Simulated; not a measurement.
Each is relaxed and computed with DFT-PBEsol with PAW potentials. Which alone has a direct gap?
A. OsC, zinc blende
B. PbS, zinc blende
C. SiBCN, R3m (B on 3a, N on 3a, Si on 3a, C on 3a)
D. HfC, zinc blende

D, HfC, zinc blende. HfC: gap 0.19 eV (direct); OsC: gap 0.08 eV (indirect); PbS: gap 0.63 eV (indirect); SiBCN: gap 0.14 eV (indirect). Typed or built starts, not in the databases checked: HfC, zinc blende; OsC, zinc blende; PbS, zinc blende; SiBCN, R3m (B on 3a, N on 3a, Si on 3a, C on 3a). Not the usual ambient phase: HfC, zinc blende; PbS, zinc blende. Unstable at this level: OsC, zinc blende; PbS, zinc blende. All cells were relaxed under the symmetry of their starts (and spin orders); stability against distortions was not tested throughout. Rows with no word on spin ran without spin polarisation. Spin–orbit coupling is left out wherever it is not named.

Potentials: the earlier of the program's two PAW sets. The files were generated under PBE; for other functionals the program regenerates the frozen cores, and for LDA and PBEsol the local potential too.
